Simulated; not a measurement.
The relaxed structure here is a generated cell of Pt: the first start was made by placing the elements on the sites of a structure type, and the end was not matched to a known phase here, so it may be hypothetical. Known forms of Pt include space group No. 225.

A relaxed structure of Pt. Calculation: PBEsol (plane waves to 420 eV, PAW, scalar-relativistic).

```cif
data_Pt
_chemical_formula_sum 'Pt1'
_space_group_name_H-M_alt 'P 1'
_space_group_IT_number 1
_cell_length_a 2.72922
_cell_length_b 2.72922
_cell_length_c 2.72922
_cell_angle_alpha 104.211
_cell_angle_beta 104.211
_cell_angle_gamma 120.597
loop_
_space_group_symop_operation_xyz
  'x, y, z'
loop_
_atom_site_label
_atom_site_type_symbol
_atom_site_fract_x
_atom_site_fract_y
_atom_site_fract_z
_atom_site_occupancy
Pt1 Pt 0.00000 0.00000 0.00000 1
```

**Question.** Determine the symmetry and give the standard cell with its independent sites.

**Answer.** Space group I4/mmm (No. 139); a = 3.353 Å, b = 3.353 Å, c = 2.705 Å, α = 90.00°, β = 90.00°, γ = 90.00°

```csv
atom,site,symmetry,x,y,z
Pt,2a,4/mmm,0.0000,0.0000,0.0000
```

This is the AFLOW prototype A_tI2_139_a (A_a).

**Question.** Give the shortest distances between elements (the closest pairs, up to four, under 3.6 Å).

**Answer.** Pt–Pt 2.70 Å.

| Item | Value |
|---|---|
| Volume per atom | 15.20 Å³ |
| Band gap | zero (metallic) |
| Density of states at the Fermi level | about 1.0 states/eV/atom (0.05 eV Fermi–Dirac broadening, 22×22×22 k-mesh) |

No spin polarisation in the result.

The run could not lose the symmetry of its start; a randomly shaken copy of 2 atoms returns to this structure.
